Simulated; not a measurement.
Values for one crystal, relaxed and computed with plane-wave PAW PBEsol; other levels are named.

| Item | Result |
|---|---|
| Volume per atom | 15.45 Å³ |
| Electronic character | no gap, with almost no states at the Fermi level (zero-gap or semimetallic) |
| Density of states at the Fermi level | 0.01 states/eV per atom (mean over ±0.08 eV) |
| Formation energy from the elements (no fitted shifts) | 0.16 eV/atom |
| Bulk modulus (Birch–Murnaghan fit) | 129 GPa |
| Pressure derivative B′ | 4.7 |
| Gap with spin–orbit coupling | none (metallic) |

### Question
Which of these materials gives this?
A) SnSe, zinc blende
B) Cr3GeN, P-42_1m (Cr on 4e, Cr on 2b, Ge on 2c, N on 2a)
C) CdSnN2, Pna2_1 (Cd on 4a, Sn on 4a, N on 4a, N on 4a)
D) Cs2SnI6, Fm-3m (Cs on 8c, Sn on 4a, I on 24e)

### Answer
C, CdSnN2, Pna2_1 (Cd on 4a, Sn on 4a, N on 4a, N on 4a)

The workflow started from a Materials Project entry (that database holds measured and hypothetical structures alike); the Crystallography Open Database copy checked does not list it. Its standing as an ambient phase is unchecked. The PBEsol relaxation kept the symmetry of its start; its stability against distortions is not shown here. Its formation energy is positive at this level, so the cell may be metastable or incomplete. The references are the lowest solids computed at this level, not always the standard phases (solids in place of the gases). Scalar-relativistic: spin–orbit coupling is off unless named, which matters more the heavier the elements.

Potentials: the later of the program's two PAW sets.
